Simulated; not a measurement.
Phonons of a relaxed structure of Ti by density-functional perturbation theory (low response-accuracy setting, no LO–TO term) at Γ and zone-boundary points with q components 0 or ½ of the primitive reciprocal vectors. Level of theory: PBE (plane waves to 420 eV, PAW, scalar-relativistic). Γ-centred k-mesh 14×14×4, Fermi–Dirac smearing 0.05 eV. The values are rounded to 5 cm⁻¹; in metals and narrow-gap cells they move by 10 % and more with mesh and smearing.

```
Ti
1.0
    2.93583     0.00000     0.00000
   -1.46791     2.54250     0.00000
    0.00000     0.00000     9.36643
Ti
4
Direct
  0.00000   0.00000   0.00000
  0.00000   0.00000   0.50000
  0.33333   0.66667   0.25000
  0.66667   0.33333   0.75000
```

Space group P6₃/mmc (No. 194), AFLOW prototype A_hP4_194_ac (A3', as in La).

```json
[
 {"q": "Γ", "wavenumbers (cm⁻¹; i marks imaginary)": "0 (×3), 80 (×4), 110 (×2), 150, 170, 185"},
 {"q": "M (½, 0, 0)", "wavenumbers (cm⁻¹; i marks imaginary)": "90, 95, 145, 150, 175, 180, 185, 195, 205, 210, 220, 230"},
 {"q": "A (0, 0, ½)", "wavenumbers (cm⁻¹; i marks imaginary)": "45 (×4), 100 (×4), 110 (×2), 165 (×2)"},
 {"q": "L (½, 0, ½)", "wavenumbers (cm⁻¹; i marks imaginary)": "120 (×2), 130 (×2), 185 (×2), 195 (×2), 200 (×2), 210 (×2)"}
]
```

No instability shows at these points (nothing beyond 15i cm⁻¹, the threshold used here). Other wavevectors were not sampled, so this does not prove stability.

No spin polarisation in the result.

The cell whose phonons are given is a generated cell of Ti: the first start was made by placing the elements on the sites of a structure type, and the end was not matched to a known phase here, so it may be hypothetical. A known form of Ti has the same space group but another cell.
